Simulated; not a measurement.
AlP:
Space group F-43m (No. 216); a = 5.4784 Å, b = 5.4784 Å, c = 5.4784 Å, α = 90.00°, β = 90.00°, γ = 90.00°

```json
[
 {"atom": "Al", "site": "4a", "symmetry": "-43m", "x": "0.0000", "y": "0.0000", "z": "0.0000"},
 {"atom": "P", "site": "4d", "symmetry": "-43m", "x": "0.7500", "y": "0.7500", "z": "0.7500"}
]
```
(The calculation used a cell of 2 atoms; values per cell refer to that cell.)

Relaxed with r²SCAN.

Tabulate the valence density and the electron localisation function along the shortest Al–P contact (2.37 Å), DFT-r²SCAN with PAW potentials.



```csv
distance from Al (Å),density (e/Å³),ELF
0.24,0.05,0.02
0.36,0.07,0.03
0.47,0.11,0.09
0.59,0.17,0.42
0.71,0.25,0.77
0.83,0.33,0.90
0.95,0.39,0.94
1.07,0.46,0.95
1.19,0.52,0.95
1.30,0.61,0.94
1.42,0.70,0.94
1.54,0.79,0.93
1.66,0.83,0.89
1.78,0.78,0.77
1.90,0.61,0.44
2.02,0.39,0.09
2.13,0.19,0.00
```

The density is the valence pseudo-density with augmentation charge, so density and ELF within about 1 Å of a nucleus are not all-electron values.

The cell was relaxed with r²SCAN under the symmetry of its start; phonons on a q-mesh show no instability.

Potentials: the earlier of the program's two PAW sets.
